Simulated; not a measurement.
InGaP₂ in space group R3m (No. 160; In on 3a, Ga on 3a, P on 3a, P on 3a) under volume change, plane-wave PAW PBEsol, shape and atoms relaxed at each volume.

```csv
V (Å³/atom),E − E(relaxed) (meV/atom),P (GPa),gap on the k-mesh (eV)
20.672,50.0,8.54,1.08
21.353,21.0,5.21,0.94
22.035,…,…,…
22.716,0.0,0.00,0.66
23.398,…,…,…
24.079,16.8,-3.74,0.38
24.761,35.9,-5.19,0.25
```

Fill in the missing entries.


- 23.398, E − E(relaxed) (meV/atom): 4.4
- 23.398, P (GPa): -2.03
- 23.398, gap on the k-mesh (eV): 0.52
- 22.035, E − E(relaxed) (meV/atom): 4.9
- 22.035, P (GPa): 2.39
- 22.035, gap on the k-mesh (eV): 0.80

What does a third-order Birch–Murnaghan fit give for V₀, B₀ and B′?

V₀ = 22.72 Å³/atom, B₀ = 73.2 GPa, B′ = 4.5.

How does the gap respond to pressure near equilibrium?

dE_g/d ln V ≈ -4.6 eV, so dE_g/dP = −(dE_g/d ln V)/B₀ ≈ 63 meV/GPa (for the gap sampled on this mesh).

The first step of the workflow began from a Materials Project structure, measured or hypothetical; the Crystallography Open Database copy checked does not list it. With In and Ga taken as one species the cell has the higher symmetry F-43m, so it may be an ordered model of a mixed-site phase. Whether it is the stable phase at ambient conditions was not checked. The PBEsol relaxation kept the symmetry of its start; of distortions, only those at the zone centre were tested. Scalar-relativistic: spin–orbit coupling is off unless named, which matters more the heavier the elements.

Potentials: the later of the program's two PAW sets.
